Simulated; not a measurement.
**Convex hull of Sn–Cl**

Level of theory: DFT PBE, scalar-relativistic, plane waves, PAW. All cells share a 420 eV cutoff and Γ-centred k meshes spaced at most about 0.3 Å⁻¹ (about 0.25 or finer for metals, 2π included). No spin polarisation.

The zero of energy is the elements' standard structures at the same level (Cl₂ as a molecule); no fitted shifts are applied. The references include grey tin.

Temperature and zero-point effects are left out. No dispersion correction is applied, so the spacing and binding between layers, chains or molecules are poorly described (Sn3Cl2 R-3m, SnCl2 Pnma, SnCl4 P2_1/c). Kohn–Sham gaps at this level usually fall short of measured ones. In SnCl R-3m, SnCl3 Pm-3m an odd number of electrons in the primitive cell allows no gap without spin; a larger cell or a magnetic state could open one. A magnetic state wasn't ruled out in cells without spin, among them SnCl3 Pm-3m.

Database cells and invented structures were relaxed alike (other known phases may be missing); the table has the lowest at each composition. Materials Project cells can be hypothetical.

```tsv
phase	lowest structure	reached from	V (Å³/atom)	ΔE_f (eV/atom)	above hull (eV/atom)	gap on mesh (eV)
Sn3Cl	R-3c (No. 167)	anti-AlF3 type (R-3c)	28.6	-0.073	0.319	0.00
Sn3Cl2	R-3m (No. 166)	anti-tetradymite type (R-3m)	39.0	-0.420	0.208	0.00
SnCl	R-3m (No. 166)	GeTe type (R3m), changed on relaxing	25.3	-0.508	0.277	0.00
SnCl2	Pnma (No. 62)	a Materials Project cell	30.7	-1.047	0.000	3.13
SnCl3	Pm-3m (No. 221)	random cell	35.6	-0.883	0.126	0.00
SnCl4	P2_1/c (No. 14)	a Materials Project cell	43.6	-0.986	0.000	3.52
```

On the hull of the phases computed: SnCl2, SnCl4. The deepest is SnCl2 at -1.047 eV/atom.

SnCl3 in this cell would release 126 meV/atom by parting into 37.5 % SnCl2 + 62.5 % SnCl4 (shares of atoms). Sn3Cl2 in this cell would release 208 meV/atom by parting into 40.0 % Sn + 60.0 % SnCl2 (shares of atoms). SnCl in this cell would release 277 meV/atom by parting into 25.0 % Sn + 75.0 % SnCl2 (shares of atoms). Some types were kept out of the candidates beforehand, so the set may lack a known form.
